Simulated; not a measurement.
EuS (rock salt, Fm-3m) under volume change, r²SCAN (plane waves, PAW), scaled uniformly.

```
V (Å³/atom)  E − E(relaxed) (meV/atom)  P (GPa)
-----------  -------------------------  -------
23.050                            40.6     6.19
23.809                            17.1     3.80
24.569                             4.1     1.76
25.329                             0.0     0.00
26.089                             3.7    -1.50
26.849                            13.9    -2.79
27.609                            29.8    -3.88
```

What does a third-order Birch–Murnaghan fit give for V₀, B₀ and B′?

V₀ = 25.33 Å³/atom, B₀ = 53.9 GPa, B′ = 4.2.

The r²SCAN relaxation kept the symmetry of its start. The final state is ferromagnetic, chosen from 3 collinear starts compared on coarse meshes (ties went to the first, and starts can fall back to one state), not a proven ground state. Caveat: open 4f shells can settle in a state that is not the lowest. Other orbital occupations within this spin state were not tried. No Hubbard U is applied, and the ferromagnetic state comes out metallic near the relaxed volume, whereas real EuS is a semiconductor; V₀, B₀ and B′ belong to this metallic state. Scalar-relativistic: spin–orbit coupling is off unless named, which matters more the heavier the elements.

Potentials: the later of the program's two PAW sets.
